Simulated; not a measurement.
# Trial structures of K2MgH4

K2MgH4 was placed in 8 structures, taken from a database of computed structures, borrowed from other compounds or built from prototypes, and relaxed with PBEsol and then r2SCAN+rVV10 in a plane-wave code, symmetry kept. Energies are static, from a final single point; gaps are the least over its mesh and special points. Computed values for non-magnetic cells; some structures come from databases, others from prototypes and may be hypothetical.

| start | ends in | volume (Å³/atom) | energy, r2SCAN+rVV10 (meV/atom) | gap, r2SCAN+rVV10 (eV) | shaken (PBEsol) |
| --- | --- | --- | --- | --- | --- |
| Cu2WS4 type (No. 111) | P-42m | 22.18 | 199 | 2.73 | falls 73 meV |
| Ti2NiS4 type (No. 12) | C2/m | 15.05 | 78 | 3.52 | returns (7 atoms) |
| Cu2HgI4 type (No. 121) | I-42m | 24.38 | 128 | 4.40 | returns (7 atoms) |
| Al2ZnS4 type (No. 82) | I-4 | 25.18 | 166 | 4.14 | returns (7 atoms) |
| database cell I4/mmm (7 atoms) | I4/mmm | 15.28 | 0 | 4.02 | returns (7 atoms) |
| K2PdF4 type (No. 12) | C2/m | 17.63 | 162 | 1.90 | falls 79 meV |
| K2PdCl4 type (No. 123) | P4/mmm | 19.82 | 208 | 0.82 | falls 94 meV |
| Bi2PbSe4 type (No. 166) | R-3m | 22.05 | 293 | unsettled | falls 245 meV |

Energies count from the lowest cell; the last column tells what a randomly displaced small cell does when relaxed without symmetry, which tests only the distortions that fit it.

Of the symmetric cells the lowest is the one started from database cell I4/mmm (7 atoms), which ends in I4/mmm (No. 139), 78 meV an atom below the next (Ti2NiS4 type (No. 12)). With PBEsol some shaken cells land within 15 meV an atom of the lowest symmetric one. Other structures, not tried here, could lie lower.

The falls are PBEsol's, in meV an atom on the shaken cell's own mesh; a cell that falls isn't a minimum, and its place in the table may change once it distorts.

The cells in order of energy (the first three):
- database cell I4/mmm (7 atoms): I4/mmm, 15.28 Å³ an atom. K has 9 H at 2.78–2.82 Å; Mg has 6 H at 2.00 Å; H has 2 Mg at 2.00 Å and 4 K at 2.79 Å; H has 1 Mg at 2.00 Å and 5 K at 2.78–2.82 Å.
- Ti2NiS4 type (No. 12): C2/m, 15.05 Å³ an atom. K has 7 H at 2.63–2.82 Å; Mg has 6 H at 1.93–2.09 Å; H has 1 Mg at 1.93 Å and 4 K at 2.67–2.82 Å; H has 2 Mg at 2.09 Å and 3 K at 2.63–2.73 Å.
- Cu2HgI4 type (No. 121): I-42m, 24.38 Å³ an atom. K is surrounded by 4 H at 2.61 Å; Mg is surrounded by 4 H at 1.84 Å; H is surrounded by 1 Mg at 1.84 Å and 2 K at 2.61 Å.

The lowest symmetric cell:
```
K Mg H
1.0
    -1.99513    1.99513    6.71941
     1.99513   -1.99513    6.71941
     1.99513    1.99513   -6.71941
K Mg H
2 1 4
Direct
  0.64464 0.64464 0.00000
  0.35536 0.35536 0.00000
  0.00000 0.00000 0.00000
  0.00000 0.50000 0.50000
  0.50000 0.00000 0.50000
  0.85131 0.85131 0.00000
  0.14869 0.14869 0.00000
```

Wall time of the runs with 7 atoms in the input: r2SCAN+rVV10 single point (8 runs), 7.7 to 23 s each; PBEsol relaxation (16 runs), 6.2 s to 3.6 min each; r2SCAN+rVV10 relaxation (8 runs), 15 to 61 s each. They ran on 4 threads of Arm Neoverse V1 or Arm Neoverse V2. Launch command: `dft run input.yaml --threads 4 --pin off --max-ram 4608MiB --backend cpu --events-out ev --progress --plain --runs-dir out`. Each time covers all that its run computed. The hosts were shared, and the program was a development build.
